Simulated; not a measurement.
An input:

Input:
```yaml
crystal:
  lattice:
    - [3.8366624147, 0.0, 0.0]
    - [-1.9183312074, 3.3226471169, 0.0]
    - [0.0, 0.0, 4.6358723983]
  atoms:
    - { symbol: Hf, position: [0.3333333333, 0.6666666667, 0.9321222106] }
    - { symbol: Hf, position: [0.6666666667, 0.3333333333, 0.4321222106] }
    - { symbol: C, position: [0.3333333333, 0.6666666667, 0.4428777894] }
    - { symbol: C, position: [0.6666666667, 0.3333333333, 0.9428777894] }
kpoints:
  mp_grid: { grid: [12, 12, 9] }
hamiltonian:
  xc: r2scan
  pseudopotentials: { kind: paw }
scf:
  occupations: { method: gaussian, width: 0.05 }
relax:
  f_tol: 0.002
  max_steps: 60
  cell: { stress_tol: 0.015 }
output: { eigenvalues: true }
```

### Question
How many symmetry operations and irreducible k-points will the run report?

### Answer
12 operations, 95 of 1296 k-points.

### Question
With a cutoff of 500 eV, how many plane waves at Γ?

### Answer
1475.

It took around 6 core-minutes (rough) on shared server cores.

The input cell has space group P6_3mc, as its Hf and C layers are slightly buckled; the relaxed cell is flat, P6_3/mmc. The start of the workflow was typed in or built on a structure type; the Crystallography Open Database copy checked does not list it. It is not the phase usual at ambient conditions (space group No. 225). The relaxed cell's stability against distortions is not shown here. No spin polarisation was allowed. Spin–orbit coupling is left out wherever it is not named.

Potentials: the later of the program's two PAW sets.

The program is a plane-wave DFT code.
